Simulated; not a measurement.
Input and command of a calculation (plane waves; scalar-relativistic PAW potentials unless the input names others):

```yaml
crystal:
  lattice:
    - [4.2212687369, 0.0, 0.0]
    - [0.0, 4.2212687369, 0.0]
    - [0.0, 0.0, 4.2212687369]
  atoms:
    - { symbol: Hg, position: [0.5, 0.0, 0.5] }
    - { symbol: Hg, position: [0.0, 0.5, 0.5] }
    - { symbol: Hg, position: [0.5, 0.5, 0.0] }
    - { symbol: Ni, position: [0.0, 0.0, 0.0] }
basis:
  ecutwfc: 420
kpoints:
  mp_grid: { grid: [10, 10, 10] }
hamiltonian:
  xc: pbe
scf:
  occupations: { method: gaussian, width: 0.1 }
  max_iter: 100
output:
  forces: true
  eigenvalues: true
  stress: true
total_charge: 0.5
```

```bash
dft run input.yaml --threads 1 --pin off --max-ram 1331MiB --backend cpu --events-out ev --progress --plain --runs-dir out
```

Abridged log:
```
Basis set: ecut = 420 eV, 1419 PW (Γ), exchange–correlation on 60×60×60 points (8 copies of the dense FFT grid, shifted against one another)
Bands: 47, of which v1, the nominal top of the filled ones, is band 39 counted from 1 (38 counted from 0)
Symmetry: 48 space group operations
k-points: 56 of 1000
SCF iter   1: F=—  HF=-47287.890623 eV  |F-HF|=—  |Δ(HF+E_count)|=         —  Δρ=9.00e-2  dr2=4.40e0  ethr=1.77e-3  ⟨swp⟩=6.0  Hψ=8763  notcnv=0  defer=41
SCF iter   2: F=—  HF=-47287.361935 eV  |F-HF|=—  |Δ(HF+E_count)|=   5.29e-1  Δρ=2.22e-2  dr2=3.39e-1  ethr=1.77e-3  ⟨swp⟩=2.0  Hψ=3734  notcnv=0  defer=157
SCF iter   3: F=—  HF=-47287.302740 eV  |F-HF|=—  |Δ(HF+E_count)|=   5.92e-2  Δρ=3.73e-3  dr2=1.10e-2  ethr=4.38e-4  ⟨swp⟩=2.2  Hψ=3952  notcnv=0  defer=157
SCF iter   4: F=—  HF=-47287.307428 eV  |F-HF|=—  |Δ(HF+E_count)|=   4.69e-3  Δρ=1.73e-3  dr2=2.23e-3  ethr=1.42e-5  ⟨swp⟩=2.0  Hψ=3973  notcnv=0  defer=156
SCF iter   5: F=—  HF=-47287.307744 eV  |F-HF|=—  |Δ(HF+E_count)|=   3.16e-4  Δρ=3.86e-4  dr2=1.42e-4  ethr=2.87e-6  ⟨swp⟩=2.6  Hψ=4028  notcnv=0  defer=155
SCF iter   6: F=—  HF=-47287.307764 eV  |F-HF|=—  |Δ(HF+E_count)|=   2.00e-5  Δρ=2.58e-4  dr2=5.36e-5  ethr=1.83e-7  ⟨swp⟩=2.2  Hψ=4483  notcnv=0  defer=155
SCF iter   7: F=—  HF=-47287.307772 eV  |F-HF|=—  |Δ(HF+E_count)|=   7.38e-6  Δρ=6.72e-5  dr2=4.38e-6  ethr=6.91e-8  ⟨swp⟩=2.2  Hψ=3385  notcnv=0  defer=155
SCF iter   8: F=—  HF=-47287.307771 eV  |F-HF|=—  |Δ(HF+E_count)|=   2.64e-7  Δρ=1.59e-5  dr2=2.82e-7  ethr=5.65e-9  ⟨swp⟩=1.7  Hψ=2862  notcnv=0  defer=155
SCF iter   9: F=-47287.307771 eV  HF=-47287.307771 eV  |F-HF|=7.79e-9  |Δ(HF+E_count)|=   1.48e-8  Δρ=5.22e-6  dr2=2.50e-8  ethr=1.29e-10  ⟨swp⟩=9.6  Hψ=11769  notcnv=0
SCF 1 converged in 9 iterations: F = -47287.307771 eV  dr2 = 2.50e-8
SCF converged after 9 iterations
Free energy (F): -47287.307771 eV
Harris-Foulkes:  -47287.307771 eV  (|F-HF|=7.79e-9)
Internal energy: -47287.293813 eV  (E = F + TS)
E sigma→0 (E₀):  -47287.300792 eV
Entropy (-TS):   -0.013958 eV (-3.490 meV/atom)
Fermi energy:    16.947353 eV
--- Forces (eV/Å), atoms counted from 1 ---
  atom   1  Hg     0.00000000     0.00000000     0.00000000
  atom   2  Hg     0.00000000     0.00000000     0.00000000
  atom   3  Hg     0.00000000     0.00000000     0.00000000
  atom   4  Ni     0.00000000     0.00000000     0.00000000
--- Stress (GPa, compression-positive) ---
        1.412752       0.000000       0.000000
        0.000000       1.412752       0.000000
        0.000000       0.000000       1.412752
  P = ⅓ Tr σ = 1.4128 GPa (14.128 kbar)
```

**Question.** What should be changed?

**Answer.** The fault is a net charge on a solid that should be neutral, 0.5 electrons a cell too few, offset by a uniform background, so that energy and pressure hang on that convention (total_charge: not typed → 0.5, the first being the value of the sound run). Setting it back cures it. The run converged all the same, with a total energy on another zero, pressure 1.41 GPa (with the neutralising background of the charged cell), largest force 0.000 eV/Å, no gap on the mesh, so convergence alone doesn't show that an input is right. A reference run from the same start on usual settings converged with pressure 2.33 GPa, largest force 0.000 eV/Å, no gap on the mesh.

Of two timed runs behind this (inputs of 4 atoms), the shorter needed 13 s of wall time and the longer 14 s, on one thread (processor not recorded). Of these: PBE single point, 13 s. The program was a development build.
